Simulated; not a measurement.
BiBrO:
Space group P4/nmm, origin choice 1 (No. 129); a = b = 3.919 Å, c = 8.276 Å, α = β = γ = 90.00°

| atom | site | symmetry | x | y | z |
|---|---|---|---|---|---|
| Bi | 2c | 4mm | 0.5000 | 0.0000 | 0.1506 |
| Br | 2c | 4mm | 0.0000 | 0.5000 | 0.3393 |
| O | 2a | -4m2 | 0.0000 | 0.0000 | 0.0000 |

Relaxed at zero pressure with r²SCAN+D4 in a plane-wave PAW code.

**Question.** The volume is lowered by 6 % and shape and atoms relax at that volume. What pressure results, and how do the axes share the change?

**Answer.** 2.3 GPa; a -0.3 %, b -0.3 %, c -5.4 %; the energy rises by 8 meV/atom.

**Question.** The gap sampled on the k-mesh is 2.59 eV before. And after?

**Answer.** 2.52 eV.

**Question.** Give the new structure.

**Answer.** 
Space group P4/nmm, origin choice 1 (No. 129); a = b = 3.9060 Å, c = 7.8321 Å, α = β = γ = 90.00°

```json
[
 {"atom": "Bi", "site": "2c", "symmetry": "4mm", "x": "0.5000", "y": "0.0000", "z": "0.1586"},
 {"atom": "Br", "site": "2c", "symmetry": "4mm", "x": "0.0000", "y": "0.5000", "z": "0.3508"},
 {"atom": "O", "site": "2a", "symmetry": "-4m2", "x": "0.0000", "y": "0.0000", "z": "0.0000"}
]
```

The phase is kept; no other phase was compared at this pressure.

The first step of the workflow began from a Materials Project structure, measured or hypothetical; the Crystallography Open Database files this formula in space group No. 129, but the cells were not matched. Whether it is the stable phase at ambient conditions was not checked. Symmetry was held in the r²SCAN+D4 relaxation; its stability against distortions is not shown here. Scalar-relativistic: spin–orbit coupling is off unless named, which matters more the heavier the elements.

Potentials: the later of the program's two PAW sets.
